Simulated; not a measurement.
RbCdF3:
```xyz
5
Lattice="4.4109 0.0000 0.0000 0.0000 4.4109 0.0000 0.0000 0.0000 4.4109" Properties=species:S:1:pos:R:3 pbc="T T T"
Rb     0.0000     0.0000     0.0000
Cd     2.2055     2.2055     2.2055
F      0.0000     2.2055     2.2055
F      2.2055     0.0000     2.2055
F      2.2055     2.2055     0.0000
```

Relaxed with PBEsol. Special points in fractions of this cell's reciprocal vectors: Γ (0.000, 0.000, 0.000); X (0.000, 0.500, 0.000); M (0.500, 0.500, 0.000); R (0.500, 0.500, 0.500).

List the band energies nearest the valence-band maximum at these points for plane-wave PAW PBEsol with spin–orbit coupling.

In eV from the valence-band maximum; about four levels below and three above (degenerate sets whole), none deeper than 8.9 eV; points with the same levels are listed once.

```tsv
k	below	above
Γ	-1.59 -1.59 -1.59 -1.59	3.04 3.04 8.03 8.03 8.03 8.03
X	-1.53 -1.53 -1.48 -1.48	5.62 5.62 7.08 7.08
M	-1.34 -1.34 0.00 0.00	6.74 6.74 8.97 8.97
R	0.00 0.00 0.00 0.00	7.36 7.36 7.54 7.54 7.54 7.54
```

Space group Pm-3m (cubic perovskite). The first step of the workflow began from a Materials Project structure, measured or hypothetical; the Crystallography Open Database copy checked does not list it. Its standing as an ambient phase is unchecked. The cell was relaxed with PBEsol under the symmetry of its start; whether a distortion lowers the energy is not shown.

Potentials: the later of the program's two PAW sets.
